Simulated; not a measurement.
EuPAu:
```
EuPAu
1.0
    4.29553     0.00000     0.00000
   -2.14776     3.72004     0.00000
    0.00000     0.00000     8.27372
Eu P Au
2 2 2
Cartesian
  0.00000   0.00000   4.13686
  0.00000   0.00000   0.00000
  2.14776   1.24001   6.20529
  0.00000   2.48002   2.06843
  0.00000   2.48002   6.20529
  2.14776   1.24001   2.06843
```
The run started spin-polarised and ended ferromagnetic.

Relaxed with r²SCAN. Special points in fractions of this cell's reciprocal vectors: Γ (0.000, 0.000, 0.000); M (0.500, 0.000, 0.000); K (0.333, 0.333, 0.000); A (0.000, 0.000, 0.500); L (0.500, 0.000, 0.500); H (0.333, 0.333, 0.500).

Problem. List the band energies nearest the Fermi level at these points for DFT-r²SCAN with PAW potentials.

Solution. In eV from the Fermi level; about four levels below and three above (degenerate sets whole), none deeper than 8.9 eV; points with the same levels are listed once.

| k | below | above |
|---|---|---|
| Γ ↑ | -0.29 -0.29 -0.28 -0.28 -0.07 | 0.54 0.86 0.86 |
| M ↑ | -0.27 -0.24 -0.18 -0.13 | 0.27 2.76 3.31 |
| K ↑ | -0.30 -0.30 -0.28 -0.24 -0.21 | 0.94 0.94 2.24 2.24 |
| A ↑ | -0.30 -0.30 -0.30 -0.30 -0.27 -0.27 | 0.15 0.15 0.15 0.15 |
| L ↑ | -0.22 -0.22 -0.21 -0.21 | 0.08 0.08 2.00 2.00 |
| H ↑ | -0.26 -0.26 -0.23 -0.23 | 0.27 0.27 3.11 3.11 |
| Γ ↓ | -2.10 -0.56 -0.56 -0.11 | 0.07 0.30 0.30 |
| M ↓ | -3.01 -2.23 -1.92 -1.80 | 0.27 0.68 2.75 |
| K ↓ | -4.63 -4.63 -3.44 -1.76 -1.76 | 1.43 1.43 2.55 2.55 |
| A ↓ | -0.17 -0.17 -0.17 -0.17 | 0.08 0.08 2.75 2.75 |
| L ↓ | -2.63 -2.63 -1.69 -1.69 | 0.57 0.57 2.15 2.15 |
| H ↓ | -4.05 -4.05 -1.55 -1.55 | 0.82 0.82 3.14 3.14 |

Space group P6_3/mmc. The workflow started from a Materials Project entry (that database holds measured and hypothetical structures alike); the Crystallography Open Database files this formula in space group No. 194, but the cells were not matched. Its standing as an ambient phase is unchecked. The cell was relaxed with r²SCAN under the symmetry of its start; whether a distortion lowers the energy is not shown. Spin order of the final state: ferromagnetic, chosen from 4 collinear starts compared on coarse meshes (ties went to the first, and starts can fall back to one state), not a proven ground state. Caveat: open 4f shells can settle in a state that is not the lowest. Other orbital occupations within this spin state were not tried. No Hubbard U is applied. Scalar-relativistic: spin–orbit coupling is off unless named, which matters more the heavier the elements.

Potentials: the later of the program's two PAW sets.
